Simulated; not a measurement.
**rocksalt-structured ThSb**

**The experiment.** The Crystallography Open Database holds a cell as deposited of cubic ThSb (space group Fm-3m), temperature not stated (1963): a = 6.318 Å, 31.52 Å³/atom.

Method: PBEsol, scalar-relativistic; no spin polarisation; PAW, 420 eV, Γ-centred 8×8×8 mesh, 0.05 eV Gaussian smearing; PAW files: the program's generated set soft_2.

```cif
data_structure
_symmetry_space_group_name_H-M 'Fm-3m'
_symmetry_Int_Tables_number 225
_cell_length_a 6.2942
_cell_length_b 6.2942
_cell_length_c 6.2942
_cell_angle_alpha 90.000
_cell_angle_beta 90.000
_cell_angle_gamma 90.000
_cell_volume 249.36
loop_
_atom_site_label
_atom_site_type_symbol
_atom_site_symmetry_multiplicity
_atom_site_Wyckoff_symbol
_atom_site_fract_x
_atom_site_fract_y
_atom_site_fract_z
_atom_site_occupancy
Th1 Th 4 b 0.50000 0.00000 0.00000 1
Sb1 Sb 4 a 0.00000 0.00000 0.00000 1
```

The start was a prototype's sites filled with these elements; the Crystallography Open Database holds the compound in this structure.

The cell above was scaled in volume, its shape and atoms being fixed by the lattice's symmetry. Energies are counted from the cell above.

The cell is relaxed to zero pressure at this level.

```json
{"V (Å³/atom)": "29.923", "ΔE (meV/atom)": "14.79", "P from the stress (GPa)": "3.91"}
{"V (Å³/atom)": "30.547", "ΔE (meV/atom)": "3.62", "P from the stress (GPa)": "1.86"}
{"V (Å³/atom)": "31.170", "ΔE (meV/atom)": "0.00", "P from the stress (GPa)": "0.03"}
{"V (Å³/atom)": "31.793", "ΔE (meV/atom)": "3.16", "P from the stress (GPa)": "-1.62"}
{"V (Å³/atom)": "32.417", "ΔE (meV/atom)": "12.41", "P from the stress (GPa)": "-3.11"}
```

**Question.** Do the energies and the pressures agree? Compare −ΔE/ΔV between neighbouring points (1 meV/Å³ = 0.1602 GPa) with the mean of their pressures.

**Answer.** 
| interval (Å³/atom) | −ΔE/ΔV (GPa) | mean P (GPa) |
| --- | --- | --- |
| 29.92 to 30.55 | 2.9 | 2.9 |
| 30.55 to 31.17 | 0.9 | 0.9 |
| 31.17 to 31.79 | -0.8 | -0.8 |
| 31.79 to 32.42 | -2.4 | -2.4 |
They differ by 0.02 GPa at most.

**Question.** What do the two routes give for V0, B0 and B0′?

**Answer.** A third-order Birch–Murnaghan fit of the energies: V0 = 31.18 Å³/atom, B0 = 87 GPa, B0′ = 4.4. A polynomial of P in ln V, with B = −dP/d ln V at P = 0: V0 = 31.18 Å³/atom, B0 = 87 GPa, B0′ = 4.4.

B0·V0 = 86.9 GPa × 31.18 Å³ = 16.91 eV/atom sets the scale: near the minimum ΔE ≈ ½ B0 V0 x², with x = V/V0 − 1, and a pressure of 0.9 GPa squeezes the volume by about 1 %. At the ends of the curve: x = −4.0 % predicts 13.7 meV/atom and the run gives 14.8; x = +4.0 % predicts 13.3 meV/atom and the run gives 12.4. Compression costs more and expansion less than the parabola says, since the crystal stiffens as it shrinks; B0′ measures that.

**Comparison.** The computed cell (6.294 Å, 31.17 Å³/atom) differs from the database's by −1.1 % in volume, about −0.4 % in length. PBEsol was built to cure PBE's overestimate of volumes, and the static lattice lacks thermal expansion.

No spin–orbit coupling, a notable omission for heavy elements. The cell is a metal with an odd number of electrons, and spin polarisation wasn't tried.

Run times: 5 of the runs behind this (PBEsol single point; inputs of 2 atoms) took 1.2 to 3.2 s of wall time each (median 1.4 s), on 4 threads (processor not recorded). The program was a development build.
